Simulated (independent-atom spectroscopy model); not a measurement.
## X-ray reflectivity of MoS₂ / CoSi₂ / Si

Model calculation of the specular X-ray reflectivity by Parratt recursion with Névot-Croce roughness and Henke factors; no beam divergence or background; θ is the grazing angle of incidence, not 2θ. Photon energy 8047.8 eV; layers from the top.

```
layer  density (g/cm³)  thickness (nm)  roughness of its top (nm)
 MoS₂             5.01            8.56                       0.27
CoSi₂             4.89            2.79                       0.66
   Si             2.33       substrate                       0.54
```

(θ (°), log₁₀ R): (0.100, -0.02), (0.150, -0.03), (0.200, -0.04), (0.250, -0.13), (0.300, -0.29), (0.350, -0.55), (0.400, -0.98), (0.450, -1.62), (0.500, -2.37), (0.550, -2.25), (0.600, -2.07), (0.650, -2.09), (0.700, -2.26), (0.750, -2.56), (0.800, -2.99), (0.850, -3.31), (0.900, -3.18), (0.950, -3.03), (1.000, -3.00), (1.050, -3.09), (1.100, -3.31), (1.150, -3.62), (1.200, -3.91), (1.250, -3.89), (1.300, -3.73), (1.350, -3.65), (1.400, -3.68), (1.450, -3.81), (1.500, -4.04), (1.550, -4.31), (1.600, -4.45), (1.650, -4.35), (1.700, -4.23), (1.750, -4.20), (1.800, -4.25), (1.850, -4.39), (1.900, -4.59), (1.950, -4.78), (2.000, -4.84), (2.050, -4.77), (2.100, -4.70), (2.150, -4.70), (2.200, -4.77), (2.250, -4.90), (2.300, -5.05), (2.350, -5.17), (2.400, -5.19), (2.450, -5.16), (2.500, -5.14), (2.550, -5.16), (2.600, -5.24), (2.650, -5.35), (2.700, -5.46), (2.750, -5.53), (2.800, -5.54), (2.850, -5.54), (2.900, -5.55), (2.950, -5.59), (3.000, -5.66), (3.050, -5.75)

The reflectivity stays below one half from 0.35° on. Away from its ends the grid shows 6 minima deeper than 0.02 in log₁₀ R, and log₁₀ R is -5.8 at 3.05°.
